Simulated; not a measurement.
# MgN2Cl2: settings compared

Run with:

```bash
dft run input.yaml --threads 1 --pin off --max-ram 2560MiB --backend cpu --events-out ev --progress --plain --runs-dir out
```

The input file (plane waves):

```yaml
crystal:
  lattice:
    - [1.774808, 3.074052, 0.0]
    - [-1.774808, 3.074052, 0.0]
    - [0.0, 0.0, 6.111205]
  atoms:
    - { symbol: Mg, position: [0.0, 0.0, 0.0] }
    - { symbol: "N", position: [0.33333, 0.33334, 0.2759] }
    - { symbol: "N", position: [0.66667, 0.66666, 0.7241] }
    - { symbol: Cl, position: [0.33333, 0.33334, 0.622] }
    - { symbol: Cl, position: [0.66667, 0.66666, 0.378] }
  symmetry: { tolerance: 0.0003 }
kpoints:
  mp_grid: { grid: [6, 6, 3], shift: [0, 0, 0] }
magnetization:
  spin_polarized: false
scf:
  occupations: { method: fermi_dirac }
hamiltonian:
  pseudopotentials: { kind: paw }
  xc: r2scan
basis:
  ecutwfc: 500
output:
  forces: true
  stress: true
  eigenvalues: true
  write_density: true
  write_potential: true
  elf: true
  volumetric_format: npy
relax:
  max_steps: 40
  cell: {}
```

Origin of the cell: a known structure type with other elements, at an estimated volume, so it need not be a known compound.

The smearing width isn't typed, so it takes its default of 0.1 eV.

Output of this run (shortened):

```
Warning: the atoms were moved onto the symmetric positions of the space group found under crystal.symmetry.tolerance 3.0e-4 (fractional; no operation is sought that the atoms, as they stand i […]
Pseudopotentials: kind: paw
Pseudopotential: Mg, paw, valence charge 10, recommended cutoff 500 eV (meta_gga), Mg.paw
Pseudopotential: N, paw, valence charge 5, recommended cutoff 500 eV (meta_gga), N.paw
Pseudopotential: Cl, paw, valence charge 7, recommended cutoff 500 eV (meta_gga), Cl.paw
Functional definition: r2SCAN
  exchange = r2scan_x(k0 = k0, k1 = k1, a1 = a1)
  correlation = r2scan_c
Crystal: 5 atoms, lattice volume = 66.684 Å³
Basis set: ecut = 500 eV, 1715 PW (Γ), exchange–correlation on 108×108×180 points (64 copies of the dense FFT grid, shifted against one another)
Bands: 22, of which v1, the nominal top of the filled ones, is band 17 counted from 1 (16 counted from 0)
[… 12 lines left out …]
Initial density: superposition of atomic densities (neutral atoms: chi_scale 0, normalization atom), corrected by the library's trained network
Functional: x = r2scan, c = r2scan; τ floored in thin density (d = 2e-4 eV/Å³)
SCF iter   1: F=—  HF=-4851.408884 eV  Δρ=1.10e-2  dr2=7.27e-2  dr2_τ=5.43e-2
SCF iter   2: F=—  HF=-4851.482989 eV  Δρ=6.40e-3  dr2=2.66e-2  dr2_τ=1.59e-3
SCF iter   3: F=—  HF=-4851.482570 eV  Δρ=2.74e-3  dr2=9.08e-3  dr2_τ=1.24e-4
SCF iter   4: F=—  HF=-4851.481698 eV  Δρ=7.81e-4  dr2=8.94e-4  dr2_τ=3.00e-5
SCF iter   5: F=—  HF=-4851.481582 eV  Δρ=3.10e-4  dr2=1.03e-4  dr2_τ=7.48e-6
SCF iter   6: F=—  HF=-4851.481564 eV  Δρ=1.03e-4  dr2=1.13e-5  dr2_τ=5.73e-7
SCF iter   7: F=—  HF=-4851.481558 eV  Δρ=3.33e-5  dr2=1.19e-6  dr2_τ=9.96e-8
SCF iter   8: F=—  HF=-4851.481558 eV  Δρ=9.50e-6  dr2=1.09e-7  dr2_τ=3.02e-9
SCF iter   9: F=-4851.481558 eV  HF=-4851.481558 eV  Δρ=3.64e-6  dr2=1.59e-8  dr2_τ=3.34e-10
relax step   1: F+E_penalty+E_count = -4851.481558 eV  Δ(F+E_penalty+E_count) = +0.000e0 eV  max|allowed force component| = 4.484e0 eV/Å  Δτ_max = 0.0000 Å  P = +22.393 GPa  Ω = 66.684 Å³  (9 […]
relax step   2: F+E_penalty+E_count = -4853.681936 eV  Δ(F+E_penalty+E_count) = -2.200e0 eV  max|allowed force component| = 3.584e0 eV/Å  Δτ_max = 0.1903 Å  P = +11.143 GPa  Ω = 67.757 Å³  en […]
relax step   3: F+E_penalty+E_count = -4855.286274 eV  Δ(F+E_penalty+E_count) = -1.604e0 eV  max|allowed force component| = 1.754e0 eV/Å  Δτ_max = 0.1957 Å  P = +2.863 GPa  Ω = 70.260 Å³  ene […]
relax step   4: F+E_penalty+E_count = -4855.841681 eV  Δ(F+E_penalty+E_count) = -5.554e-1 eV  max|allowed force component| = 3.617e-1 eV/Å  Δτ_max = 0.1483 Å  P = +1.495 GPa  Ω = 72.216 Å³  e […]
relax step   5: F+E_penalty+E_count = -4855.978763 eV  Δ(F+E_penalty+E_count) = -1.371e-1 eV  max|allowed force component| = 2.743e-1 eV/Å  Δτ_max = 0.0472 Å  P = +0.920 GPa  Ω = 74.264 Å³  e […]
[… 3 lines left out …]
relax step   9: F+E_penalty+E_count = -4856.040814 eV  Δ(F+E_penalty+E_count) = -2.061e-4 eV  max|allowed force component| = 6.403e-3 eV/Å  Δτ_max = 0.0063 Å  P = -0.014 GPa  Ω = 79.292 Å³  e […]
relax step  10: F+E_penalty+E_count = -4856.049555 eV  Δ(F+E_penalty+E_count) = -8.740e-3 eV  max|allowed force component| = 4.365e-3 eV/Å  Δτ_max = 0.0000 Å  P = +0.125 GPa  Ω = 79.292 Å³  stress off target by 3.36e-1 GPa […]
relax step  11: F+E_penalty+E_count = -4856.050450 eV  Δ(F+E_penalty+E_count) = -8.946e-4 eV  max|allowed force component| = 3.683e-3 eV/Å  Δτ_max = 0.0170 Å  P = +0.019 GPa  Ω = 80.242 Å³  e […]
relax step  12: F+E_penalty+E_count = -4856.050447 eV  Δ(F+E_penalty+E_count) = +2.342e-6 eV  max|allowed force component| = 2.995e-4 eV/Å  Δτ_max = 0.0026 Å  P = +0.004 GPa  Ω = 80.393 Å³  e […]
relax step  13: F+E_penalty+E_count = -4856.050694 eV  Δ(F+E_penalty+E_count) = -2.470e-4 eV  max|allowed force component| = 2.711e-4 eV/Å  Δτ_max = 0.0000 Å  P = +0.002 GPa  Ω = 80.393 Å³  stress off target by 8.20e-3 GPa […]
SCF 13 converged in 4 iterations: F = -4856.050694 eV  dr2 = 2.58e-11
basis re-selected at this cell: Δ(F+E_penalty+E_count) = -2.470e-4 eV, ΔP = -0.002 GPa vs the last step (what re-selecting the basis moved, of the pressure what is left beyond the Pulay corre […]
SCF converged after 4 iterations
Free energy (F): -4856.050694 eV
Harris-Foulkes:  -4856.050694 eV  (|F-HF|=1.91e-11)
Internal energy: -4855.952159 eV  (E = F + TS)
E sigma→0 (E₀):  -4856.001427 eV
Entropy (-TS):   -0.098535 eV (-19.707 meV/atom)
Fermi energy:    5.634669 eV
--- Per-component energies (eV) ---
  E_band       = -436.484863
  E_kinetic    = 642.372197
  E_local      = -2927.993096  (includes V_loc(G=0)·N_el)
  E_nonlocal   = 246.118173
  E_hartree    = 1058.373028
  E_xc         = -348.868000
  E_vxc        = -471.920922  (∫ρ·V_xc dr)
  E_paw        = -1883.238370  (= ΣΔE_a)
  E_vpaw       = -69.170621  (= ΣTr[D̂ρ^β])
  E_aug_tail   = 0.000105  (compensation charges beyond the density's cutoff)
  E_vtau       = 27.363335  (kinetic-family band-sum trace: ∫τ·v_τ [+ j·A + Jᵃ·Aᵃ] dr)
  E_ewald      = -1642.358044
  E_core_change = -0.358151  (= ΣΔE_core)
  E_smearing   = -0.098535  (= −TS)
  Σ components = -4856.050694   (vs F -4856.050694, Δ=0.00e0)
--- Forces (eV/Å), atoms counted from 1 ---
  atom   1  Mg     0.000000    -0.000000     0.000000
  atom   2  N     -0.000000    -0.000000    -0.000271
  atom   3  N      0.000000     0.000000     0.000271
  atom   4  Cl    -0.000000     0.000000    -0.000241
  atom   5  Cl     0.000000     0.000000     0.000241
  max |Σ_I F_I| component: 7.40e-17 eV/Å
--- Stress (GPa, compression-positive) ---
       -0.001320       0.000000       0.000000
        0.000000      -0.001320       0.000000
        0.000000      -0.000000       0.008195
  P = ⅓ Tr σ = 0.0019 GPa (0.019 kbar)
--- Relaxed structure (11 steps of the walk, 11 accepted, 2 SCFs on fresh bases) ---
  F+E_penalty+E_count = -4856.050694 eV   max|allowed force component| = 2.711e-4 eV/Å   (the final SCF, on the basis selected at the relaxed cell)
  cell:  # Å, volume = 80.3932 Å³
    - [1.812871, 3.139985, 0.0]
    - [-1.812871, 3.139985, 0.0]
    - [0.0, 0.0, 7.061463]
  atoms:
    - { symbol: Mg, position: [0.0, 0.0, 0.0] }
    - { symbol: N, position: [0.333333, 0.333333, 0.186607] }
    - { symbol: N, position: [0.666667, 0.666667, 0.813393] }
    - { symbol: Cl, position: [0.333333, 0.333333, 0.730983] }
    - { symbol: Cl, position: [0.666667, 0.666667, 0.269017] }
```

The same input was run again with these changes:

1. `accuracy` default → high; `basis.ecutrho_ratio` default → 8
2. `scf.lower_state_search` default → standard; `scf.algorithm` default → direct_min; `relax.f_tol` default → 0.1; `relax.max_displacement` default → 0.05
3. `scf.mixing.preconditioner` default → kerker_dos
4. `magnetization` { spin_polarized: false } → { spin_polarized: true, initial_magnetization: 40 }; `scf.max_iter` default → 50; typed moments: none

```tsv
run	end	SCF iterations	volume (Å³/atom)	max force component (eV/Å)	gap on mesh (eV)	moment (μB)	ΔE(σ→0) (meV/atom)
base	converged	87	16.08	0.000	none	–	0
1	converged	86	16.08	0.000	none	–	-0.01
2	converged	141	16.08	0.003	none	–	0.00
3	converged	106	16.08	0.001	none	–	0.00
4	converged	197	18.54	0.007	0.70	5.99	-331.22
```

Energies are compared only where functional, datasets, charge and starting cell are the same.

Run 4 relaxed to another structure than the base run, so its differences aren't those of the setting alone.


Caveats of the base run: no dispersion correction, so spacings can come out too large where layers or molecules are weakly bound; no spin, though holes on the anions or broken bonds may carry moments; the k mesh is coarse if the cell is a metal; the relaxation held the start's symmetry, so the end may be a saddle point.

Run 2: the end state was compared with a single point and may differ.
Run 4: a starting moment was lost; one start, so the magnetic state may not be the lowest.

The base run ran for 77 s on 1 thread of Intel(R) Xeon(R) Platinum 8259CL CPU @ 2.50GHz (Skylake/Cascade Lake), on a shared host, peak memory 0.67 GiB, from the program's own first density.
